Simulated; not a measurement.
Relaxed hypothetical SiO2 (CdI2 type):

```
SiO2
1.0
    2.67867     0.00000     0.00000
   -1.33934     2.31980     0.00000
    0.00000     0.00000    10.92229
Si O
2 4
Direct
  0.00000   0.00000   0.00000
  0.00000   0.00000   0.50000
  0.66667   0.33333   0.08352
  0.66667   0.33333   0.58352
  0.33333   0.66667   0.41648
  0.33333   0.66667   0.91648
```

The atoms are displaced by Q × the pattern below (from a DFPT mode at A = (0.0, 0.0, 0.5), largest move 1; Q in Å), at fixed cell. It is one choice among 2 degenerate patterns. (q is in reciprocal vectors of the primitive cell; the cell shown is doubled to hold the pattern.)

```tsv
atom	x	y	z
O3	0.000	1.000	0.000
O4	0.000	-1.000	0.000
O5	0.000	1.000	0.000
O6	0.000	-1.000	0.000
```

Atoms not listed stay in place.

All values below come from PBEsol (plane waves to 420 eV, PAW, scalar-relativistic). k mesh 14×14×3 (Γ-centred), Fermi-Dirac smearing 0.05 eV. The energy includes the smearing's −TS. SiO2 was placed on the CdI2 prototype; in this space group it isn't among the measured cells at hand, so it is a hypothetical phase, unless it forms under other conditions; the measured cells at hand, not all of them stable at ambient conditions, have space group No. 92 or 136 or 152 or 180. SiO2 was relaxed with its symmetry unable to fall. The zero of ΔE is the undisplaced structure.

| Q (Å) | ΔE (meV/cell) |
|---|---|
| -0.1000 | 346 |
| -0.0833 | 241 |
| -0.0667 | 154 |
| -0.0500 | 87 |
| -0.0333 | withheld |
| -0.0167 | 10 |
| 0.0000 | 0 |
| 0.0167 | 10 |
| 0.0333 | withheld |
| 0.0500 | 87 |
| 0.0667 | 154 |
| 0.0833 | 241 |
| 0.1000 | 346 |

**Question.** Fit an even polynomial form (powers 2, 4) to the given rows and predict ΔE at Q = 0.0333.

**Answer.** Least squares on the 11 given rows: ΔE = (34810)·Q² + (-19680)·Q⁴, in meV/cell with Q in Å; root-mean-square residual 0.3 meV/cell. At 0.0333 the fit gives 39 meV/cell; the calculation gives 38 meV/cell, so the two agree to about the rounding of the rows (1 meV). The quadratic term alone would give 39 meV/cell.

(A displaced cell: forces are minus the slopes of the energy, force constants its curvatures, and phonons follow from these.)
